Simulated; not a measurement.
## How far is PAW off for YbSi2?

```
Yb Si
1.0
     3.76190    0.00000    0.00000
    -1.88095    3.25790    0.00000
     0.00000    0.00000    4.09200
Yb Si
1 2
Cartesian
  0.0000 0.0000 0.0000
  0.0000 2.1719 2.0460
  1.8809 1.0860 2.0460
```

Atom numbers follow the list: Yb1, Si2, Si3.

Conventional cell: a = 3.762 Å, b = 3.762 Å, c = 4.092 Å, α = 90.00°, β = 90.00°, γ = 120.00°. Yb (atom 1) is surrounded by 12 Si at 2.98 Å. Around Si (atom 2) lie 3 Si at 2.17 Å.

The cell comes from COD entry 1541295, which wasn't checked; take it as a given geometry.

Where the f shell is localised, expect the real compound to differ from this run without U.

Spin–orbit coupling is left out, though it moves levels of the heavy atoms by tenths of an eV or more.

All numbers are computed: DFT, PBE, PAW with the program's default frozen-core files, scalar-relativistic; DFT, PBE, all-electron PAW with datasets made for the crystal, scalar-relativistic; DFT, PBE, all-electron LAPW, scalar-relativistic.

For PAW: a Γ-centred 13×13×10 k mesh, Fermi–Dirac smearing of 0.03 eV, cutoff 420 eV, no spin polarisation. LAPW targets a basis error of 1 meV/atom. The runs share mesh, smearing and spin set-up. Plane-wave (PAW) pressures include the program's estimate of the Pulay term.

Stress and pressure are positive in compression.

Spin–orbit coupling is left out, which moves gradients at and beside heavy atoms by some per cent and at worst by a factor of two.

In a metal, gradients converge slowly with the k mesh: the values move by tens of per cent from one mesh to another, at times in sign, so only the comparison on one mesh counts.

Levels count from the Fermi level.

```csv
quantity,PAW,AE datasets,LAPW
pressure (GPa),16.07,16.00,16.01
stress xx (GPa),23.70,23.61,23.61
stress zz (GPa),0.82,0.80,0.80
highest filled level at Γ (eV),-0.563,-0.571,-0.571
lowest empty level at Γ (eV),1.069,1.062,1.062
highest filled level at H (eV),-0.592,-0.600,-0.600
lowest empty level at H (eV),1.158,1.161,1.161
highest filled level at L (eV),-0.588,-0.596,-0.596
lowest empty level at L (eV),0.267,0.267,0.267
field gradient Vzz at Yb1 (10²¹ V/m²),6.99,7.16,–
```

PAW's pressure differs from the LAPW value by +0.06 GPa.

Time and hardware: 3 timed runs behind this (inputs of 3 atoms) needed 53 to 87 s of wall time each, on one thread (processor not recorded). The program was a development build.
